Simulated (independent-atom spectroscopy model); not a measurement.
Ba₂Ru₇O₁₈: X-ray fluorescence

Material: Ba₂Ru₇O₁₈, density 6.448 g/cm³ (from a DFT-relaxed cell). Calculated with the Sherman equation for a thick sample under monochromatic light: primary fluorescence only, ideal detector. Only a fixed set of main lines is modelled (Kα, Kβ; from Sc Lℓ, Lη, Lα, Lβ1-4,6,15, Lγ1-3; from Gd Mα and Mβ, which are rough), and Siegbahn partners within 80 eV are merged at their weighted mean. Lines under 1 keV or 0.3 % are left out.

Input settings:

```yaml
task: "xrf"
elements: ["Ba", "Ru", "O"]
counts: [2, 7, 18]
density: 6.448   # g/cm^3
photon_energy: 59.54   # keV
incidence_angle: 45   # deg
take_off_angle: 45   # deg
```

Conditions: 59.54 keV photons, incidence 45°, take-off 45° from the surface.

```
energy (keV)  assignment  relative intensity  depth (μm)
       4.465    Ba Lα1,2                0.32         2.0
      19.150      Ru Kα2                52.0          51
      19.279      Ru Kα1               100.0          52
      21.649    Ru Kβ1,3                33.4          66
      22.074      Ru Kβ2                 5.6          68
      31.817      Ba Kα2                39.2          51
      32.194      Ba Kα1                74.2          52
      36.353    Ba Kβ1,3                27.8          67
      37.257      Ba Kβ2                 6.2          70
```

The depth is the 1/e sampling depth of each line in this geometry.

No peak is listed for O: its lines are not excited, lie outside the range or fall under the cut.
